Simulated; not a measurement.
Input file for the program:

Input:
```yaml
crystal:
  lattice:
    - [3.4848696662, -2.4503282147, 0.0]
    - [3.4848696662, 2.4503282147, 0.0]
    - [0.0, 0.0, 6.9660113487]
  atoms:
    - { symbol: Ba, position: [0.7498224217, 0.2501775783, 0.25] }
    - { symbol: Ba, position: [0.2501775783, 0.7498224217, 0.75] }
kpoints:
  mp_grid: { grid: [10, 10, 6] }
basis: { xc_grid: 2 }
hamiltonian:
  xc: pbe
  dispersion: d3bj
  pseudopotentials: { kind: paw }
scf:
  occupations: { method: gaussian, width: 0.1 }
relax:
  f_tol: 0.01
  max_steps: 60
  cell: { stress_tol: 0.004 }
output: { eigenvalues: true }
```

Output (shortened):

```
Pseudopotential: Ba, paw, valence charge 10
Functional definition: PBE
Crystal: 2 atoms, lattice volume = 118.967 Å³
Basis set: ecut = 420 eV, 2329 PW (Γ), exchange–correlation on 60×60×96 points (8 copies of the dense FFT grid, shifted against one another)
Bands: 14, of which v1, the nominal top of the filled ones, is band 10 counted from 1 (9 counted from 0)
Symmetry: 8 space group operations
Space group: Cmcm (ITA 63), of the structure as read, at distance tolerance 4.9e-5 Å
k-points: 124 of 600
SCF iter   1: F=—  HF=-11899.493863 eV  |F-HF|=—  |Δ(HF+E_count)|=         —  Δρ=1.14e-3  dr2=2.20e-3  ethr=1.77e-3  ⟨swp⟩=6.2  Hψ=11262  notcnv=0
preconditioner: auto → Kerker (q_TF=auto, 2.027 Å⁻¹)
SCF iter   2: F=—  HF=-11899.493983 eV  |F-HF|=—  |Δ(HF+E_count)|=   1.20e-4  Δρ=8.06e-4  dr2=1.17e-3  ethr=1.10e-5  ⟨swp⟩=2.1  Hψ=3656  notcnv=0
SCF iter   3: F=—  HF=-11899.494113 eV  |F-HF|=—  |Δ(HF+E_count)|=   1.30e-4  Δρ=1.40e-4  dr2=2.61e-5  ethr=5.87e-6  ⟨swp⟩=3.0  Hψ=2984  notcnv=0
SCF iter   4: F=—  HF=-11899.494123 eV  |F-HF|=—  |Δ(HF+E_count)|=   9.35e-6  Δρ=6.78e-5  dr2=2.55e-6  ethr=1.31e-7  ⟨swp⟩=2.6  Hψ=2919  notcnv=0
SCF iter   5: F=—  HF=-11899.494126 eV  |F-HF|=—  |Δ(HF+E_count)|=   3.00e-6  Δρ=1.11e-5  dr2=1.37e-7  ethr=1.27e-8  ⟨swp⟩=2.0  Hψ=2987  notcnv=0
SCF iter   6: F=-11899.494126 eV  HF=-11899.494126 eV  |F-HF|=1.87e-10  |Δ(HF+E_count)|=   2.84e-8  Δρ=2.61e-6  dr2=6.83e-9  ethr=5.00e-10  ⟨swp⟩=5.3  Hψ=8320  notcnv=0
SCF 1 converged in 6 iterations: F = -11899.494126 eV  dr2 = 6.83e-9
relax step   1: F+E_penalty+E_count = -11899.49412582 eV  Δ(F+E_penalty+E_count) = +0.000e0 eV  max|allowed force component| = 1.189e-3 eV/Å  Δτ_max = 0.0000 Å  P = +0.030 GPa  Ω = 118.967 Å³  (6 SCF iters, dr2 threshold 1.00e-7 eV, accepted)
Crystal: 2 atoms, lattice volume = 119.076 Å³
iter 1 solved again at ethr=8.05e-9 eV; its pass at ethr=3.10e-3 eV (dr2=1.61e-6 eV) is discarded
SCF iter   1: F=—  HF=-11899.494168 eV  |F-HF|=—  |Δ(HF+E_count)|=         —  Δρ=1.98e-5  dr2=4.17e-7  ethr=8.05e-9  ⟨swp⟩=3.1  Hψ=14278  notcnv=0
preconditioner: auto → Kerker (q_TF=auto, 2.027 Å⁻¹)
SCF iter   2: F=—  HF=-11899.494170 eV  |F-HF|=—  |Δ(HF+E_count)|=   2.04e-6  Δρ=1.17e-5  dr2=1.58e-7  ethr=2.09e-9  ⟨swp⟩=1.0  Hψ=1746  notcnv=0
SCF iter   3: F=-11899.494171 eV  HF=-11899.494171 eV  |F-HF|=1.28e-9  |Δ(HF+E_count)|=   3.79e-8  Δρ=1.58e-6  dr2=3.99e-9  ethr=4.51e-11  ⟨swp⟩=3.5  Hψ=7975  notcnv=0
the search or the solves at the SCF's close seem to have found levels that the self-consistency loop had missed (the run counts 1) …
SCF 2 converged in 3 iterations: F = -11899.494171 eV  dr2 = 3.99e-9
relax step   2: F+E_penalty+E_count = -11899.49417053 eV  Δ(F+E_penalty+E_count) = -4.471e-5 eV  max|allowed force component| = 5.400e-4 eV/Å  Δτ_max = 0.0005 Å  P = +0.022 GPa  Ω = 119.076 Å³  energy of the carried Pulay correction = -9.701e-7 eV  (3 SCF …
Crystal: 2 atoms, lattice volume = 119.430 Å³
Basis set: ecut = 420 eV, 2337 PW (Γ), exchange–correlation on 60×60×96 points (8 copies of the dense FFT grid, shifted against one another)
iter 1 solved again at ethr=1.38e-7 eV; its pass at ethr=3.10e-3 eV (dr2=2.76e-5 eV) is discarded
SCF iter   1: F=—  HF=-11899.494241 eV  |F-HF|=—  |Δ(HF+E_count)|=         —  Δρ=6.34e-5  dr2=5.06e-6  ethr=1.38e-7  ⟨swp⟩=3.2  Hψ=14246  notcnv=0
preconditioner: auto → Kerker (q_TF=auto, 2.026 Å⁻¹)
SCF iter   2: F=—  HF=-11899.494243 eV  |F-HF|=—  |Δ(HF+E_count)|=   2.07e-6  Δρ=3.87e-5  dr2=2.08e-6  ethr=2.53e-8  ⟨swp⟩=1.1  Hψ=1827  notcnv=0
SCF iter   3: F=—  HF=-11899.494244 eV  |F-HF|=—  |Δ(HF+E_count)|=   4.60e-7  Δρ=6.12e-6  dr2=6.91e-8  ethr=1.04e-8  ⟨swp⟩=3.0  Hψ=2998  notcnv=0
SCF iter   4: F=-11899.494244 eV  HF=-11899.494244 eV  |F-HF|=1.20e-10  |Δ(HF+E_count)|=   1.65e-8  Δρ=1.19e-6  dr2=3.38e-9  ethr=2.96e-11  ⟨swp⟩=3.9  Hψ=7421  notcnv=0
SCF 3 converged in 4 iterations: F = -11899.494244 eV  dr2 = 3.38e-9
relax step   3: F+E_penalty+E_count = -11899.49424364 eV  Δ(F+E_penalty+E_count) = -7.311e-5 eV  max|allowed force component| = 1.003e-3 eV/Å  Δτ_max = 0.0003 Å  P = -0.006 GPa  Ω = 119.430 Å³  energy of the carried Pulay correction = -4.109e-6 eV  (4 SCF …
Crystal: 2 atoms, lattice volume = 119.362 Å³
iter 1 solved again at ethr=8.22e-8 eV; its pass at ethr=3.10e-3 eV (dr2=1.64e-5 eV) is discarded
SCF iter   1: F=—  HF=-11899.494266 eV  |F-HF|=—  |Δ(HF+E_count)|=         —  Δρ=3.46e-5  dr2=1.53e-6  ethr=8.22e-8  ⟨swp⟩=3.4  Hψ=14293  notcnv=0
preconditioner: auto → Kerker (q_TF=auto, 2.026 Å⁻¹)
SCF iter   2: F=—  HF=-11899.494269 eV  |F-HF|=—  |Δ(HF+E_count)|=   2.32e-6  Δρ=2.22e-5  dr2=7.47e-7  ethr=7.66e-9  ⟨swp⟩=1.1  Hψ=1810  notcnv=0
SCF iter   3: F=—  HF=-11899.494269 eV  |F-HF|=—  |Δ(HF+E_count)|=   2.66e-7  Δρ=3.91e-6  dr2=2.39e-8  ethr=3.74e-9  ⟨swp⟩=2.9  Hψ=2734  notcnv=0
SCF iter   4: F=-11899.494269 eV  HF=-11899.494269 eV  |F-HF|=1.11e-10  |Δ(HF+E_count)|=   2.88e-9  Δρ=6.00e-7  dr2=7.54e-10  ethr=5.72e-12  ⟨swp⟩=3.3  Hψ=7844  notcnv=0
SCF 4 converged in 4 iterations: F = -11899.494269 eV  dr2 = 7.54e-10
relax step   4: F+E_penalty+E_count = -11899.49426880 eV  Δ(F+E_penalty+E_count) = -2.516e-5 eV  max|allowed force component| = 5.640e-5 eV/Å  Δτ_max = 0.0007 Å  P = -0.001 GPa  Ω = 119.362 Å³  energy of the carried Pulay correction = -3.516e-6 eV  (4 SCF …
Crystal: 2 atoms, lattice volume = 119.354 Å³
iter 1 solved again at ethr=9.21e-9 eV; its pass at ethr=3.10e-3 eV (dr2=1.84e-6 eV) is discarded
SCF iter   1: F=—  HF=-11899.494269 eV  |F-HF|=—  |Δ(HF+E_count)|=         —  Δρ=1.01e-5  dr2=1.38e-7  ethr=9.21e-9  ⟨swp⟩=3.4  Hψ=14312  notcnv=0
preconditioner: auto → Kerker (q_TF=auto, 2.026 Å⁻¹)
SCF iter   2: F=—  HF=-11899.494271 eV  |F-HF|=—  |Δ(HF+E_count)|=   1.94e-6  Δρ=6.59e-6  dr2=7.06e-8  ethr=6.91e-10  ⟨swp⟩=1.1  Hψ=1759  notcnv=0
SCF iter   3: F=—  HF=-11899.494271 eV  |F-HF|=—  |Δ(HF+E_count)|=   2.33e-8  Δρ=1.17e-6  dr2=1.60e-9  ethr=3.53e-10  ⟨swp⟩=2.2  Hψ=2382  notcnv=0
SCF iter   4: F=-11899.494271 eV  HF=-11899.494271 eV  |F-HF|=0.00e0  |Δ(HF+E_count)|=  4.29e-10  Δρ=1.44e-7  dr2=3.39e-11  ethr=1.00e-12  ⟨swp⟩=3.7  Hψ=7927  notcnv=0
SCF 5 converged in 4 iterations: F = -11899.494271 eV  dr2 = 3.39e-11
relax step   5: F+E_penalty+E_count = -11899.49427126 eV  Δ(F+E_penalty+E_count) = -2.458e-6 eV  max|allowed force component| = 6.064e-6 eV/Å  Δτ_max = 0.0000 Å  P =  0.000 GPa  Ω = 119.354 Å³  energy of the carried Pulay correction = -3.444e-6 eV  (4 SCF …
Crystal: 2 atoms, lattice volume = 119.352 Å³
iter 1 solved again at ethr=2.69e-9 eV; its pass at ethr=3.10e-3 eV (dr2=5.38e-7 eV) is discarded
SCF iter   1: F=—  HF=-11899.494270 eV  |F-HF|=—  |Δ(HF+E_count)|=         —  Δρ=5.46e-6  dr2=3.90e-8  ethr=2.69e-9  ⟨swp⟩=3.3  Hψ=14252  notcnv=0
preconditioner: auto → Kerker (q_TF=auto, 2.026 Å⁻¹)
SCF iter   2: F=—  HF=-11899.494272 eV  |F-HF|=—  |Δ(HF+E_count)|=   1.94e-6  Δρ=3.57e-6  dr2=2.00e-8  ethr=1.95e-10  ⟨swp⟩=1.1  Hψ=1803  notcnv=0
SCF iter   3: F=—  HF=-11899.494272 eV  |F-HF|=—  |Δ(HF+E_count)|=   7.28e-9  Δρ=6.48e-7  dr2=4.55e-10  ethr=9.98e-11  ⟨swp⟩=2.2  Hψ=2363  notcnv=0
SCF iter   4: F=—  HF=-11899.494272 eV  |F-HF|=—  |Δ(HF+E_count)|=  1.31e-10  Δρ=8.93e-8  dr2=1.19e-11  ethr=2.28e-12  ⟨swp⟩=2.4  Hψ=2972  notcnv=0
SCF iter   5: F=—  HF=-11899.494272 eV  |F-HF|=—  |Δ(HF+E_count)|=  1.82e-12  Δρ=2.92e-8  dr2=1.45e-12  ethr=5.96e-14 (applied; sched 1.00e-12)  ⟨swp⟩=2.1  Hψ=2942  notcnv=0
SCF iter   6: F=-11899.494272 eV  HF=-11899.494272 eV  |F-HF|=5.46e-12  |Δ(HF+E_count)|=  7.28e-12  Δρ=4.66e-9  dr2=2.88e-14  ethr=1.00e-12  ⟨swp⟩=3.0  Hψ=7529  notcnv=0
SCF 6 converged in 6 iterations: F = -11899.494272 eV  dr2 = 2.88e-14
relax step   6: F+E_penalty+E_count = -11899.49427160 eV  Δ(F+E_penalty+E_count) = -3.458e-7 eV  max|allowed force component| = 7.167e-5 eV/Å  Δτ_max = 0.0001 Å  P = +0.000 GPa  Ω = 119.352 Å³  energy of the carried Pulay correction = -3.427e-6 eV  (6 SCF iters, accepted)
Crystal: 2 atoms, lattice volume = 119.352 Å³
iter 1 solved again at ethr=1.60e-8 eV; its pass at ethr=3.10e-3 eV (dr2=3.20e-6 eV) is discarded
SCF iter   1: F=—  HF=-11899.494273 eV  |F-HF|=—  |Δ(HF+E_count)|=         —  Δρ=2.27e-6  dr2=5.17e-10  ethr=1.60e-8  ⟨swp⟩=4.0  Hψ=17726  notcnv=0
preconditioner: auto → Kerker (q_TF=auto, 2.026 Å⁻¹)
SCF iter   2: F=—  HF=-11899.494275 eV  |F-HF|=—  |Δ(HF+E_count)|=   2.25e-6  Δρ=1.17e-6  dr2=1.44e-10  ethr=2.58e-12  ⟨swp⟩=3.0  Hψ=4059  notcnv=0
SCF iter   3: F=—  HF=-11899.494275 eV  |F-HF|=—  |Δ(HF+E_count)|=   7.42e-9  Δρ=1.36e-7  dr2=3.98e-12  ethr=7.18e-13 (applied; sched 1.00e-12)  ⟨swp⟩=2.0  Hψ=2978  notcnv=0
SCF iter   4: F=—  HF=-11899.494275 eV  |F-HF|=—  |Δ(HF+E_count)|=  5.64e-11  Δρ=3.07e-8  dr2=9.22e-13  ethr=1.99e-14 (applied; sched 1.00e-12)  ⟨swp⟩=2.4  Hψ=2928  notcnv=0
SCF iter   5: F=-11899.494275 eV  HF=-11899.494275 eV  |F-HF|=7.28e-12  |Δ(HF+E_count)|=  7.28e-12  Δρ=2.78e-9  dr2=1.69e-14  ethr=1.00e-12  ⟨swp⟩=3.2  Hψ=7327  notcnv=0
SCF 7 converged in 5 iterations: F = -11899.494275 eV  dr2 = 1.69e-14
relax step   7: F+E_penalty+E_count = -11899.49427502 eV  Δ(F+E_penalty+E_count) = -3.419e-6 eV  max|allowed force component| = 7.166e-5 eV/Å  Δτ_max = 0.0000 Å  P = +0.000 GPa  Ω = 119.352 Å³  stress off target by 5.13e-5 GPa  SCF on the basis re-selected at …
basis re-selected at this cell: Δ(F+E_penalty+E_count) = -3.419e-6 eV, ΔP =  0.000 GPa vs the last step
the relaxation is at rest under the 8 symmetry operations that the run kept from its start: a minimum is not shown …
SCF converged after 5 iterations
Stability not checked: this state was not tested for a lower state beside it, because too few of the mixer's solves of this state at the end of the SCF gave a …
Free energy (F): -11899.494275 eV
Harris-Foulkes:  -11899.494275 eV  (|F-HF|=7.28e-12)
Internal energy: -11899.481632 eV  (E = F + TS)
E sigma→0 (E₀):  -11899.487953 eV
Entropy (-TS):   -0.012643 eV (-6.322 meV/atom)
Fermi energy:    6.230900 eV
--- Per-component energies (eV) ---
  E_band       = -159.977250
  E_kinetic    = 333.624007
  E_local      = -726.441566  (includes V_loc(G=0)·N_el)
  E_nonlocal   = 114.369686
  E_hartree    = 228.905740
  E_xc         = -333.442454
  E_vxc        = -267.747896  (∫ρ·V_xc dr)
  E_paw        = -10451.724581  (= ΣΔE_a)
  E_vpaw       = -71.592959  (= ΣTr[D̂ρ^β])
  E_aug_tail   = -0.000003  (compensation charges beyond the density's cutoff)
  E_ewald      = -1064.352450
  E_disp       = -0.420011  (pairwise vdW)
  E_smearing   = -0.012643  (= −TS)
  E_closure    =  0.000000  (closes the sum)
  Σ components = -11899.494275   (vs F -11899.494275, Δ=0.00e0)
  [band-id]    e_kinetic+e_local+e_nonlocal+2·e_hartree+e_vxc+e_vpaw+e_augmentation_tail = -159.977250   (vs E_band -159.977250, Δ=-1.27e-7)
--- Forces (eV/Å), atoms counted from 1 ---
  atom   1  Ba     0.00000000    -0.00007166     0.00000000
  atom   2  Ba     0.00000000     0.00007166     0.00000000
  max |Σ_I F_I| component: 0.0 eV/Å
--- Stress (GPa, compression-positive) ---
       -0.000030       0.000000       0.000000
        0.000000       0.000004       0.000000
        0.000000       0.000000       0.000051
  P = ⅓ Tr σ = 0.0000 GPa (0.000 kbar)
--- Band table (eV; the first three rows and the last of 124) ---
  k-point 0: bands = ["-22.5258", "-22.4710", "-7.9894", "-7.6181", "-7.4489", "-7.4442", "-7.4440", "-7.4430", "3.4870", "5.3317", "6.9278", "7.6543", "8.1377", "8.1497"]
  k-point 1: bands = ["-22.5221", "-22.4747", "-7.9556", "-7.6068", "-7.4837", "-7.4562", "-7.4484", "-7.4434", "3.6257", "5.2833", "6.9858", "7.4641", "8.0154", "8.0874"]
  k-point 2: bands = ["-22.5122", "-22.4848", "-7.8614", "-7.5894", "-7.5757", "-7.4887", "-7.4473", "-7.4444", "4.0117", "5.0388", "7.1547", "7.2650", "7.7309", "7.7932"]
  k-point 123: bands = ["-22.4505", "-22.4505", "-7.9076", "-7.9076", "-7.7237", "-7.7237", "-7.6392", "-7.6392", "5.9912", "5.9912", "6.4366", "6.4366", "8.0817", "8.0817"]
--- Relaxed structure (6 steps of the walk, 6 accepted, 1 SCFs on fresh bases) ---
  F+E_penalty+E_count = -11899.49427502 eV   max|allowed force component| = 7.166e-5 eV/Å   (the final SCF, on the basis selected at the relaxed cell)
  cell:  # Å, volume = 119.3516 Å³
    - [3.4751543371317783, -2.4668338570146546, 0.0]
    - [3.4751543371317783, 2.4668338570146546, 0.0]
    - [0.0, 0.0, 6.961201658918701]
  atoms:
    - { symbol: Ba, position: [0.7499893543810313, 0.2500106456189687, 0.25] }
    - { symbol: Ba, position: [0.2500106456189687, 0.7499893543810313, 0.75] }
```

Cost: very roughly 80 core-seconds on shared cores.

Space group Fmmm (nearly bcc (W type)). The cell lies within 0.08 Å of space group Im-3m (bcc (W type)), so the lower symmetry may be a remainder of the relaxation or of the k-mesh, which lacks cubic symmetry. Symmetry was held in the PBE+D3(BJ) relaxation. The pairwise dispersion correction was not fitted to metals. Point labels and valley counts follow the cell and symmetry of the run, lower than the named group. Scalar-relativistic: spin–orbit coupling is off unless named, which matters more the heavier the elements.

Potentials: the later of the program's two PAW sets.

The program is a plane-wave DFT code.
